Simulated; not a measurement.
The elements of this relaxed trial crystal are hidden behind letters.

```
lattice vectors (Å)
   4.1362    0.0000    0.0000
   0.0000    4.1362    0.0000
   0.0000    0.0000    4.1362
fractional positions
X 0.0000 0.0000 0.0000
Z 0.5000 0.5000 0.5000
Q 0.5000 0.5000 0.0000
Q 0.0000 0.5000 0.5000
Q 0.5000 0.0000 0.5000
```

Theory: DFT PBE, scalar-relativistic, plane waves, PAW. Plane waves to 420 eV, an 8×8×8 mesh through Γ for the 5-atom cell and 0.01 eV Gaussian smearing; collinear spin.

- Space group: Pm-3m (No. 221)
- Conventional cell: a = 4.136 Å
- Volume per atom: 14.15 Å³
- Density: 7.51 g/cm³
- Formation energy: −1.927 eV/atom
- Gap on the 8×8×8 mesh of the 5-atom cell: 0.17 eV
- Net moment per atom: 1.40 μB

Energies are uncorrected and count from the elements' standard states at the same level.

Question: X is a lanthanide, Z is a p-block element of period 5 and Q is a p-block element of period 2. Which elements are they?

Answer: X = Gd, Z = In, Q = O, so the formula is GdInO3, here in the cubic perovskite type. Density times volume gives a mean mass of 7.51 × 14.15/1.6605 = 64.0 u per atom, and this set has 64.0 u. Around Gd lie 12 O at 2.92 Å and 8 In at 3.58 Å; In has 6 O at 2.07 Å and 8 Gd at 3.58 Å; O has 2 In at 2.07 Å, 4 Gd at 2.92 Å and 8 O at 2.92 Å. Other sets within the hints have nearly the same mass, so mass alone doesn't settle it; this one was computed.

Kohn–Sham gaps at this level usually fall short of measured ones. The 4f shell of Gd is treated without a Hubbard U, which places its levels poorly. Another magnetic order may lie lower. Symmetry constrained the relaxation, so the result can be a saddle point.

Wall times with 5 atoms in the input, where recorded: PBE single point, 8.2 s; PBE cell relaxation (2 runs), 18 to 49 s each. They ran on one thread of Arm Neoverse V2. Launch command: `dft run input.yaml --threads 1 --pin off --max-ram 2048MiB --backend cpu --events-out ev --progress --plain --runs-dir out`. The times give a sense of scale, and aren't a controlled comparison. The hosts were shared, so the times are rough. The program was a development build.
